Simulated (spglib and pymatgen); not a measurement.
Space group P-3m1 (No. 164); a = 4.2823 Å, b = 4.2823 Å, c = 42.9438 Å, α = 90.00°, β = 90.00°, γ = 120.00°

```tsv
atom	site	symmetry	x	y	z
Cd	2c	3m.	0.0000	0.0000	0.3333
Cd	2d	3m.	0.3333	0.6667	0.1666
Cd	1b	-3m.	0.0000	0.0000	0.5000
Cd	1a	-3m.	0.0000	0.0000	0.0000
I	2d	3m.	0.6667	0.3333	0.1265
I	2d	3m.	0.3333	0.6667	0.0401
I	2d	3m.	0.6667	0.3333	0.4599
I	2c	3m.	0.0000	0.0000	0.2068
I	2d	3m.	0.3333	0.6667	0.3735
I	2d	3m.	0.6667	0.3333	0.2932
```

Problem. How many optical modes are there at Γ, of which symmetry, and which show in IR and Raman spectra?

Solution. Point group -3m, 18 atoms in the primitive cell, 54 modes. Γ = 8A1g + 8Eg + 10A2u + 10Eu. Acoustic: A2u + Eu. IR active: 9A2u + 9Eu. Raman active: 8A1g + 8Eg. Silent: none. (Labels as in phonopy's character tables, standard setting.)

Coordinates from mp-567483 of the Materials Project (computed, not measured). Worked out with spglib and pymatgen to 0.01 Å.
